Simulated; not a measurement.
A starting guess for Te$_{2}$Mo:

```
CELL_PARAMETERS angstrom
      3.72705     0.00000     0.00000
     -1.86353     3.22772     0.00000
      0.00000     0.00000    14.49672
ATOMIC_POSITIONS crystal
  Mo 0.33333 0.66667 0.25000
  Mo 0.66667 0.33333 0.75000
  Te 0.33333 0.66667 0.62750
  Te 0.66667 0.33333 0.12750
  Te 0.66667 0.33333 0.37250
  Te 0.33333 0.66667 0.87250
```

Q: What pressure and largest force component does r²SCAN+D4 in a plane-wave PAW code find here?

A: -6.5 GPa and 0.53 eV/Å.

Q: Cell and atoms are relaxed under the start's symmetry. What changes?

A: The volume shrinks by 10.9 % and the energy changes by -70 meV/atom; space group P6_3/mmc. Structure at the end of this first relaxation, on a coarse k-mesh:
```
CELL_PARAMETERS angstrom
      3.54705     0.00000     0.00000
     -1.77352     3.07183     0.00000
      0.00000     0.00000    14.25506
ATOMIC_POSITIONS crystal
  Mo 0.33333 0.66667 0.25000
  Mo 0.66667 0.33333 0.75000
  Te 0.33333 0.66667 0.62430
  Te 0.66667 0.33333 0.12430
  Te 0.66667 0.33333 0.37570
  Te 0.33333 0.66667 0.87570
```

The cell was relaxed with r²SCAN+D4 under the symmetry of its start. No spin polarisation was allowed. Spin–orbit coupling is left out wherever it is not named.

Potentials: the later of the program's two PAW sets.
